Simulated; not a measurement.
# Calculated with an electronic-structure code: LuB2Os3, relaxation

The input file (plane waves):

```yaml
crystal:
  lattice:
    - [5.57315496, 0.0, 0.0]
    - [-2.78657748, 4.826496, 0.0]
    - [0.0, 0.0, 3.00302558]
  atoms:
    - { symbol: Lu, position: [0.0, 0.0, 0.0] }
    - { symbol: B, position: [0.3333, 0.6667, 0.0] }
    - { symbol: B, position: [0.6666, 0.3333, 0.0] }
    - { symbol: Os, position: [0.5, 0.0, 0.5] }
    - { symbol: Os, position: [0.5, 0.5, 0.5] }
    - { symbol: Os, position: [0.0, 0.5, 0.5] }
  symmetry: { tolerance: 0.0003 }
kpoints:
  mp_grid: { grid: [7, 7, 11], shift: [0, 0, 0] }
magnetization:
  spin_polarized: false
scf:
  occupations: { method: cold, width: 0.0622 }
  lower_state_search: "off"
hamiltonian:
  pseudopotentials: { kind: paw }
  xc: r2scan
basis:
  ecutwfc: 500
  fft_grid_basis: typed
relax:
  max_steps: 80
  cell: { p_target: 0.0 }
output:
  forces: true
  stress: true
  eigenvalues: true
  bader: true
  populations: true
  elf: true
  write_potential: true
  volumetric_format: npy
  dos:
    e_range: [-12, 8]
    de: 0.05
    projected: { site_lists: { B: [B], Lu: [Lu], Os: [Os] } }
checkpoint:
  read: saved_state
```

Launch command:

```bash
dft run input.yaml --threads 2 --pin off --max-ram 2560MiB --backend cpu --events-out ev --progress --plain --runs-dir out
```

Origin of the cell: a known structure type with other elements, at an estimated volume, so it need not be a known compound.

The saved state is a converged single point of the same cell.

Steps («new basis» is an SCF on plane waves selected anew at the same cell):

```json
{"step": "1", "ΔF (meV/atom)": "0.0", "max force component (eV/Å)": "0.000", "P (GPa)": "-7.09", "volume (Å³)": "80.78", "SCF iterations": "7", "step was": "accepted"}
{"step": "2", "ΔF (meV/atom)": "11.4", "max force component (eV/Å)": "0.000", "P (GPa)": "9.55", "volume (Å³)": "76.20", "SCF iterations": "8", "step was": "rejected"}
{"step": "3", "ΔF (meV/atom)": "-10.5", "max force component (eV/Å)": "0.000", "P (GPa)": "-0.85", "volume (Å³)": "78.85", "SCF iterations": "11", "step was": "accepted"}
{"step": "4", "ΔF (meV/atom)": "-10.6", "max force component (eV/Å)": "0.000", "P (GPa)": "0.01", "volume (Å³)": "78.61", "SCF iterations": "5", "step was": "accepted"}
{"step": "5", "ΔF (meV/atom)": "-10.6", "max force component (eV/Å)": "0.000", "P (GPa)": "0.00", "volume (Å³)": "78.61", "SCF iterations": "5", "step was": "accepted"}
{"step": "6", "ΔF (meV/atom)": "-10.5", "max force component (eV/Å)": "0.000", "P (GPa)": "-0.01", "volume (Å³)": "78.61", "SCF iterations": "6", "step was": "new basis"}
```

Before:

Space group P6/mmm (No. 191); the run's cell has a = 5.573 Å, b = 5.573 Å, c = 3.003 Å, α = 90.00°, β = 90.00°, γ = 120.00°. Shortest distances: B–Os 2.20 Å, Os–Os 2.79 Å, Lu–Lu 3.00 Å, B–B 3.00 Å, Lu–Os 3.17 Å, B–Lu 3.22 Å.

The relaxed structure.

Space group P6/mmm (No. 191); the run's cell has a = 5.494 Å, b = 5.494 Å, c = 3.008 Å, α = 90.00°, β = 90.00°, γ = 120.00°. Shortest distances: B–Os 2.19 Å, Os–Os 2.75 Å, Lu–Lu 3.01 Å, B–B 3.01 Å, Lu–Os 3.13 Å, B–Lu 3.17 Å.

```xyz
6
Lattice="5.4937 0.0000 0.0000 -2.7469 4.7577 0.0000 0.0000 0.0000 3.0076" Properties=species:S:1:pos:R:3 pbc="T T T"
Lu    0.0000    0.0000    0.0000
B     0.0000    3.1718    0.0000
B     2.7469    1.5859    0.0000
Os    2.7469    0.0000    1.5038
Os    1.3734    2.3788    1.5038
Os   -1.3734    2.3788    1.5038
```

```yaml
Free_energy_lowered_by: 10.5 meV/atom
Volume_change: -2.68 %
Final_pressure: -0.01 GPa
Relaxation_steps_listed: 6
```

Caveats: no moments, though an odd count or open d shells may carry them; no spin-orbit coupling, though heavy elements are present; the relaxation held the start's symmetry, so the end may be a saddle point.

It ran for 140 s of wall time on 2 CPU thread(s) of a shared host, from a saved density.
